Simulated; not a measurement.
BeS:
```cif
data_Be4S4
_chemical_formula_sum 'Be4 S4'
_space_group_name_H-M_alt 'F-43m'
_space_group_IT_number 216
_space_group_name_Hall 'F -4 2 3'
_cell_length_a 4.83752
_cell_length_b 4.83752
_cell_length_c 4.83752
_cell_angle_alpha 90.000
_cell_angle_beta 90.000
_cell_angle_gamma 90.000
loop_
_atom_site_label
_atom_site_type_symbol
_atom_site_symmetry_multiplicity
_atom_site_Wyckoff_symbol
_atom_site_fract_x
_atom_site_fract_y
_atom_site_fract_z
_atom_site_occupancy
Be1 Be 4 a 0.00000 0.00000 0.00000 1
S1 S 4 d 0.75000 0.75000 0.75000 1
```
(The calculation used a cell of 2 atoms; values per cell refer to that cell.)

Relaxed with PBEsol.

**Question.** Give the optical modes at the zone centre with their infrared activity from DFPT, the unnamed program at the PBEsol level (PAW).

**Answer.** Transverse frequencies, without the LO–TO term; a row sums one degenerate level.

```tsv
ω (cm⁻¹)	degeneracy	IR ((D/Å)²/amu)	activity	symmetry
577	3	24.68	IR	T2
```

**Question.** How high does the top mode go among those that the LO–TO term moves?

**Answer.** 669 cm⁻¹ for q along x.

The PBEsol relaxation kept the symmetry of its start; phonons on a q-mesh show no instability.

Potentials: the earlier of the program's two PAW sets. The files were generated under PBE; for other functionals the program regenerates the frozen cores, and for LDA and PBEsol the local potential too.
